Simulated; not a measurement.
# SnMo3N, first-principles data

SnMo3N:
```yaml
crystal:
  lattice:
    - [4.13777, 0.00000, 0.00000]
    - [0.00000, 4.13777, 0.00000]
    - [0.00000, 0.00000, 4.13777]
  atoms:
    - { symbol: Sn, position: [0.00000, 0.00000, 0.00000] }
    - { symbol: Mo, position: [0.00000, 0.50000, 0.50000] }
    - { symbol: Mo, position: [0.50000, 0.00000, 0.50000] }
    - { symbol: Mo, position: [0.50000, 0.50000, 0.00000] }
    - { symbol: N, position: [0.50000, 0.50000, 0.50000] }
```

Space group Pm-3m (No. 221), anti-perovskite; conventional cell a = 4.1378 Å, b = 4.1378 Å, c = 4.1378 Å, α = 90.00°, β = 90.00°, γ = 90.00°.

Method: the unnamed program at the PBEsol level (PAW). Structure relaxed to zero pressure with the same functional. Other levels are named where they apply.

### Cell and energy

| Quantity | Result |
|---|---|
| Volume per atom | 14.17 Å³ |
| Density | 9.86 g/cm³ |
| Formation energy from the elements (no fitted shifts) | -0.19 eV/atom |

### Electronic structure

| Quantity | Value |
|---|---|
| Electronic character | metallic (no gap) |
| Density of states at the Fermi level | 0.55 states/eV per atom (mean over ±0.08 eV) |
| Gap with spin–orbit coupling | none (metallic) |

### Magnetism

| Quantity | Result |
|---|---|
| Magnetic order | non-magnetic (starting moments vanished) |

### Mechanics

| Quantity | Result |
|---|---|
| Bulk modulus (Birch–Murnaghan fit) | 258 GPa |
| Pressure derivative B′ | 4.5 |
| Elastic constants (relaxed ions, GPa) | C11 = 506, C12 = 135, C44 = 79.2 |
| Mechanical stability | stable (all eigenvalues of C positive) |
| Hill bulk and shear moduli | 258 and 112 GPa |
| Young's modulus | 294 GPa |
| Poisson's ratio | 0.31 |
| Debye temperature from the elastic constants | 464 K |

### Phonons

| Item | Result |
|---|---|
| Highest zone-centre frequency | 64.0 meV |
| Zone-centre stability | unstable, softest mode 61i cm⁻¹ |

The start of the workflow was typed in or built on a structure type; neither database checked (COD, Materials Project) lists it. Whether it is the stable phase at ambient conditions was not checked. Symmetry was held in the PBEsol relaxation. The workflow began spin-polarised and lost its moments. As this level gives no gap, shear constants depend on the k-mesh and smearing (Fermi–Dirac, 0.1 eV here). As this level gives no gap, phonon frequencies hold no LO–TO term and depend on the k-mesh and smearing (Fermi–Dirac, 0.1 eV here). The references are the lowest solids computed at this level, not always the standard phases (solids in place of the gases). Scalar-relativistic: spin–orbit coupling is off unless named, which matters more the heavier the elements.

Potentials: the earlier of the program's two PAW sets. The files were generated under PBE; for other functionals the program regenerates the frozen cores, and for LDA and PBEsol the local potential too.
